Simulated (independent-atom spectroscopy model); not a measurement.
## X-ray reflectivity of HfN / AlN / In₂O₃ / MgO

Simulated: specular X-ray reflectivity by Parratt recursion with Névot-Croce roughness and Henke factors; no beam divergence or background; θ is the grazing angle of incidence, not 2θ. Photon energy 6930.3 eV; layers from the top.

```
layer  density (g/cm³)  thickness (nm)  roughness of its top (nm)
  HfN            13.56            7.26                        0.5
  AlN             2.82            22.2                       0.77
In₂O₃             7.12            55.5                       0.22
  MgO             3.58       substrate                       0.22
```

```tsv
θ (°)	log₁₀ R
0.06	-0.01
0.07	-0.01
0.08	-0.01
0.09	-0.01
0.1	-0.02
0.11	-0.02
0.12	-0.02
0.13	-0.02
0.14	-0.02
0.15	-0.02
0.16	-0.03
0.17	-0.03
0.18	-0.03
0.19	-0.03
0.2	-0.03
0.21	-0.04
0.22	-0.04
0.23	-0.04
0.24	-0.04
0.25	-0.04
0.26	-0.05
0.27	-0.05
0.28	-0.05
0.29	-0.06
0.3	-0.06
0.31	-0.07
0.32	-0.12
0.33	-0.12
0.34	-0.07
0.35	-0.07
0.36	-0.08
0.37	-0.08
0.38	-0.09
0.39	-0.11
0.4	-0.14
0.41	-0.21
0.42	-0.30
0.43	-0.25
0.44	-0.19
0.45	-0.17
0.46	-0.18
0.47	-0.18
0.48	-0.19
0.49	-0.21
0.5	-0.24
0.51	-0.27
0.52	-0.30
0.53	-0.36
0.54	-0.42
0.55	-0.46
0.56	-0.49
0.57	-0.52
0.58	-0.55
0.59	-0.55
0.6	-0.53
0.61	-0.54
0.62	-0.57
0.63	-0.60
0.64	-0.62
0.65	-0.65
```

The reflectivity stays below one half from 0.52° on. Away from its ends the grid shows 3 minima deeper than 0.02 in log₁₀ R, and log₁₀ R is -0.6 at 0.65°.
